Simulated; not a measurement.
InP:
```
InP
1.0
    0.00000     2.95116     2.95116
    2.95116     0.00000     2.95116
    2.95116     2.95116     0.00000
In P
1 1
Direct
  0.00000   0.00000   0.00000
  0.75000   0.75000   0.75000
```

Relaxed with HSE06. Special points in fractions of this cell's reciprocal vectors: Γ (0.000, 0.000, 0.000); X (0.500, 0.000, 0.500); U (0.625, 0.250, 0.625); K (0.375, 0.375, 0.750); L (0.500, 0.500, 0.500); W (0.500, 0.250, 0.750).

**Question.** List the band energies nearest the valence-band maximum at these points for DFT-HSE06 with PAW potentials.

**Answer.** In eV from the valence-band maximum; about four levels below and three above (degenerate sets whole), none deeper than 8.9 eV; points with the same levels are listed once.

| k | below | above |
|---|---|---|
| Γ | 0.00 0.00 0.00 | 1.37 4.91 4.91 4.91 |
| X | -6.14 -2.47 -2.47 | 2.40 2.99 10.26 |
| U | -5.98 -3.49 -2.06 | 3.06 5.23 8.47 |
| L | -6.13 -1.03 -1.03 | 2.20 5.64 5.64 |
| W | -5.96 -3.14 -3.05 | 5.03 5.30 6.44 |

Space group F-43m (zinc blende). The HSE06 relaxation kept the symmetry of its start. The hybrid was solved on a coarse mesh, the path and, where they were found, the r²SCAN edge points; its band edges are the extreme levels among these. Scalar-relativistic: spin–orbit coupling is off unless named, which matters more the heavier the elements.

Potentials: the earlier of the program's two PAW sets. The files were generated under PBE; for other functionals the program regenerates the frozen cores, and for LDA and PBEsol the local potential too.
